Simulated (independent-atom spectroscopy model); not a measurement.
## X-ray reflectivity of Nb₂O₅ / BN / AlAs / Al₂O₃

Model calculation of the specular X-ray reflectivity by Parratt recursion with Névot-Croce roughness and Henke factors; no beam divergence or background; θ is the grazing angle of incidence, not 2θ. Photon energy 6930.3 eV; layers from the top.

| layer | density (g/cm³) | thickness (nm) | roughness of its top (nm) |
| --- | --- | --- | --- |
| Nb₂O₅ | 3.95 | 20.1 | 0.78 |
| BN | 1.8 | 3.11 | 0.82 |
| AlAs | 3.73 | 31.9 | 0.99 |
| Al₂O₃ | 3.95 | substrate | 0.57 |

```tsv
θ (°)	log₁₀ R
0.07	-0.01
0.09	-0.01
0.11	-0.02
0.13	-0.02
0.15	-0.03
0.17	-0.03
0.19	-0.04
0.21	-0.04
0.23	-0.05
0.25	-0.06
0.27	-0.08
0.29	-0.11
0.31	-0.39
0.33	-0.39
0.35	-0.44
0.37	-0.66
0.39	-1.16
0.41	-1.47
0.43	-2.12
0.45	-1.97
0.47	-1.46
0.49	-1.40
0.51	-1.51
0.53	-1.58
0.55	-1.65
0.57	-1.89
0.59	-2.49
0.61	-3.75
0.63	-2.91
0.65	-2.64
0.67	-2.42
0.69	-2.19
0.71	-2.09
0.73	-2.15
0.75	-2.36
0.77	-2.65
0.79	-2.89
0.81	-3.22
0.83	-4.27
0.85	-3.78
```

The reflectivity stays below one half from 0.31° on. Away from its ends the grid shows 3 minima deeper than 0.02 in log₁₀ R, and log₁₀ R is -3.8 at 0.85°.
